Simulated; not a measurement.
Input file for the unnamed code:

Unnamed-code input:
```yaml
crystal:
  lattice:
    - [4.5691636172, 0.0, 0.0]
    - [-2.2845818086, 3.9570117665, 0.0]
    - [0.0, 0.0, 2.8239293125]
  atoms:
    - { symbol: Ti, position: [0.0, 0.0, 0.0] }
    - { symbol: Ti, position: [0.3333333333, 0.6666666667, 0.5] }
    - { symbol: Ti, position: [0.6666666667, 0.3333333333, 0.5] }
kpoints:
  mp_grid: { grid: [10, 10, 14] }
hamiltonian:
  xc: r2scan
  pseudopotentials: { paw: { folder: ./paw }, kind: paw }
scf:
  occupations: { method: gaussian, width: 0.1 }
relax:
  f_tol: 0.01
  max_steps: 60
  cell: { stress_tol: 0.015 }
output: { eigenvalues: true }
```

Output (shortened):

```
Relaxation: its limit of steps is 60 (relax.max_steps)
Pseudopotentials: kind: paw
Pseudopotential: Ti, paw, valence charge 12
Functional definition: r2SCAN
Crystal: 3 atoms, lattice volume = 51.057 Å³
Basis set: ecut = 500 eV, 1301 PW (Γ), exchange–correlation on 144×144×96 points (64 copies of the dense FFT grid, shifted against one another)
Bands: 22, of which v1, the nominal top of the filled ones, is band 18 counted from 1 (17 counted from 0)
Symmetry: 24 space group operations
Space group: P6/mmm (ITA 191), of the structure as read, at distance tolerance 3.7e-5 Å
k-points: 112 of 1400
PAW frozen core: Ti, regenerated for the run's functional
Initial density: superposition of atomic densities (chi_scale 0.1, normalization cell)
Initial wavefunctions: pseudopotential atomic-orbital guess
Eigensolver: davidson
Functional: x = r2scan, c = r2scan; τ floored in thin density (d = 2e-4 eV/Å³)
all-band conjugate gradients solve this SCF's bands
SCF 1 converged in 10 iterations: F = -7513.175970 eV  dr2 = 6.94e-9
relax step   1: F+E_penalty+E_count = -7513.17597042 eV  Δ(F+E_penalty+E_count) = +0.000e0 eV  max|allowed force component| = 2.837e-16 eV/Å  Δτ_max = 0.0000 Å  P = +0.012 GPa  Ω = 51.057 Å³  (10 SCF iters, dr2 threshold 1.00e-7 eV, accepted)
density extrapolation: transplant  |δρ|_rms = 3.504e-2 e/Å³  SAD shift = 6.163e-4 e/Å³
Crystal: 3 atoms, lattice volume = 51.071 Å³
Basis set: ecut = 500 eV, 1313 PW (Γ), exchange–correlation on 144×144×96 points (64 copies of the dense FFT grid, shifted against one another)
Initial density: handed on by an earlier stage of this run
Initial wavefunctions: those handed on with the density
SCF 2 converged in 5 iterations: F = -7513.175963 eV  dr2 = 8.69e-10
relax step   2: F+E_penalty+E_count = -7513.17596292 eV  Δ(F+E_penalty+E_count) = +7.500e-6 eV  max|allowed force component| = 2.961e-16 eV/Å  Δτ_max = 0.0000 Å  P = -0.024 GPa  Ω = 51.071 Å³  energy of the carried Pulay correction = -8.597e-6 eV  (5 SCF …
density extrapolation: transplant  |δρ|_rms = 3.504e-2 e/Å³  SAD shift = 2.893e-4 e/Å³
Crystal: 3 atoms, lattice volume = 51.062 Å³
SCF 3 converged in 4 iterations: F = -7513.175970 eV  dr2 = 3.06e-9
relax step   3: F+E_penalty+E_count = -7513.17597017 eV  Δ(F+E_penalty+E_count) = -7.252e-6 eV  max|allowed force component| = 1.480e-16 eV/Å  Δτ_max = 0.0000 Å  P = -0.001 GPa  Ω = 51.062 Å³  energy of the carried Pulay correction = -3.053e-6 eV  (4 SCF …
Crystal: 3 atoms, lattice volume = 51.062 Å³
Initial wavefunctions: pseudopotential atomic-orbital guess (no wavefunctions were taken with the density)
SCF 4 converged in 6 iterations: F = -7513.175976 eV  dr2 = 2.95e-13
relax step   4: F+E_penalty+E_count = -7513.17597577 eV  Δ(F+E_penalty+E_count) = -5.598e-6 eV  max|allowed force component| = 1.604e-16 eV/Å  Δτ_max = 0.0000 Å  P = -0.001 GPa  Ω = 51.062 Å³  stress off target by 1.62e-3 GPa  SCF on the basis re-selected at …
SCF converged after 6 iterations
Free energy (F): -7513.175976 eV
Harris-Foulkes:  -7513.175976 eV  (|F-HF|=1.82e-12)
Internal energy: -7513.165560 eV  (E = F + TS)
E sigma→0 (E₀):  -7513.170768 eV
Entropy (-TS):   -0.010416 eV (-3.472 meV/atom)
Fermi energy:    13.532409 eV
--- Per-component energies (eV) ---
  E_band       = -505.020025
  E_kinetic    = 843.496156
  E_local      = -2583.530876  (includes V_loc(G=0)·N_el)
  E_nonlocal   = 179.276052
  E_hartree    = 1022.802530
  E_xc         = -336.225788
  E_vxc        = -482.267001  (∫ρ·V_xc dr)
  E_paw        = -3152.138073  (= ΣΔE_a)
  E_vpaw       = -538.647905  (= ΣTr[D̂ρ^β])
  E_aug_tail   = -0.000070  (compensation charges beyond the density's cutoff)
  E_vtau       = 31.048550  (kinetic-family band-sum trace: ∫τ·v_τ [+ j·A + Jᵃ·Aᵃ] dr)
  E_ewald      = -3486.085123
  E_core_change = -0.760369  (= ΣΔE_core)
  E_smearing   = -0.010416  (= −TS)
  E_closure    =  0.000000  (closes the sum)
  Σ components = -7513.175976   (vs F -7513.175976, Δ=0.00e0)
--- Forces (eV/Å), atoms counted from 1 ---
  atom   1  Ti     0.00000000     0.00000000     0.00000000
  atom   2  Ti     0.00000000     0.00000000     0.00000000
  atom   3  Ti     0.00000000     0.00000000     0.00000000
  max |Σ_I F_I| component: 1.85e-17 eV/Å
--- Stress (GPa, compression-positive) ---
       -0.001622       0.000000       0.000000
        0.000000      -0.001622       0.000000
        0.000000       0.000000      -0.000290
  P = ⅓ Tr σ = -0.0012 GPa (-0.012 kbar)
  The stress holds the Pulay correction. Without it, at fixed plane waves, as pw.x and ABINIT print it: P = -0.0985 GPa
  The stress includes an estimate of the error left by incomplete SCF convergence (largest component 0.0000 GPa).
--- Band table (eV; the first three rows and the last of 112) ---
  k-point 0: bands = ["-45.7469", "-45.4914", "-45.3250", "-21.0010", "-21.0010", "-20.9230", "-20.9230", "-20.6261", "-20.4119", "-20.3259", "-20.3098", "-20.3098", "6.9751", "11.4968", "12.7390", "12.7390", "12.7594", "12.7594", "13.5502", "14.3411", "14.9616", "14.9616"]
  k-point 1: bands = ["-45.7434", "-45.4893", "-45.3223", "-20.9957", "-20.9957", "-20.9197", "-20.9197", "-20.6480", "-20.4386", "-20.3480", "-20.3104", "-20.3104", "7.0971", "11.5879", "12.6800", "12.6800", "12.6851", "12.6851", "13.7078", "14.4431", "14.9192", "14.9192"]
  k-point 2: bands = ["-45.7334", "-45.4832", "-45.3147", "-20.9805", "-20.9805", "-20.9105", "-20.9105", "-20.7089", "-20.5130", "-20.4095", "-20.3120", "-20.3120", "7.4538", "11.8320", "12.4617", "12.4617", "12.5372", "12.5372", "14.1676", "14.7460", "14.8574", "14.8574"]
  k-point 111: bands = ["-45.6733", "-45.3711", "-45.3483", "-21.1867", "-21.0264", "-20.9861", "-20.7913", "-20.7436", "-20.7264", "-20.6355", "-20.5479", "-20.2489", "10.7418", "11.7426", "12.1551", "12.1796", "12.3531", "12.4894", "14.0252", "14.4040", "14.4076", "14.5533"]
  band table: 22 of 22 bands, residual norms ≤ 1.0e-3 eV
--- Relaxed structure (3 steps of the walk, 3 accepted, 1 SCFs on fresh bases) ---
  F+E_penalty+E_count = -7513.17597577 eV   max|allowed force component| = 1.604e-16 eV/Å   (the final SCF, on the basis selected at the relaxed cell)
to start a new deck from the relaxed geometry:
  cell:  # Å, volume = 51.0621 Å³
    - [4.568796176813939, 0.0, 0.0]
    - [-2.2843980884069697, 3.9566935538340906, 0.0]
    - [0.0, 0.0, 2.8246510620912266]
  atoms:
    - { symbol: Ti, position: [0.0, 0.0, 0.0] }
    - { symbol: Ti, position: [0.33333333333333326, 0.6666666666666665, 0.5] }
    - { symbol: Ti, position: [0.6666666666666665, 0.33333333333333326, 0.5] }
```

Cost: very roughly 50 core-seconds on shared cores.

This is a known high-pressure phase of the composition, computed here at zero pressure and temperature. Symmetry was held in the r²SCAN relaxation; its stability against distortions is not shown here. No spin polarisation was allowed.

Potentials: the earlier of the program's two PAW sets. The files were generated under PBE; for other functionals the program regenerates the frozen cores, and for LDA and PBEsol the local potential too.

The unnamed code is a plane-wave DFT program.
